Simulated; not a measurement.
GaNi3N:
```xyz
5
Lattice="3.7458 0.0000 0.0000 0.0000 3.7458 0.0000 0.0000 0.0000 3.7458" Properties=species:S:1:pos:R:3 pbc="T T T"
Ga     0.0000     0.0000     0.0000
N      1.8729     1.8729     1.8729
Ni     0.0000     1.8729     1.8729
Ni     1.8729     1.8729     0.0000
Ni     1.8729     0.0000     1.8729
```

This is the r²SCAN-relaxed structure.

### Question
All from plane-wave PAW r²SCAN, unless another level is named. Predict the formation energy from the elements (no fitted shifts).

### Answer
-0.16 eV/atom.

### Question
And the density of states at the Fermi level?

### Answer
0.29 states/eV per atom (mean over ±0.08 eV).

### Question
Next, the gap with spin–orbit coupling?

### Answer
none (metallic).

Space group Pm-3m (anti-perovskite). A made-up cell: these elements were put on the sites of a structure type; neither database checked (COD, Materials Project) lists it. Its standing as an ambient phase is unchecked. The r²SCAN relaxation kept the symmetry of its start; whether a distortion lowers the energy is not shown. The workflow began spin-polarised and lost its moments. The references are the lowest solids computed at this level, not always the standard phases (solids in place of the gases). Scalar-relativistic: spin–orbit coupling is off unless named, which matters more the heavier the elements.

Potentials: the earlier of the program's two PAW sets. The files were generated under PBE; for other functionals the program regenerates the frozen cores, and for LDA and PBEsol the local potential too.
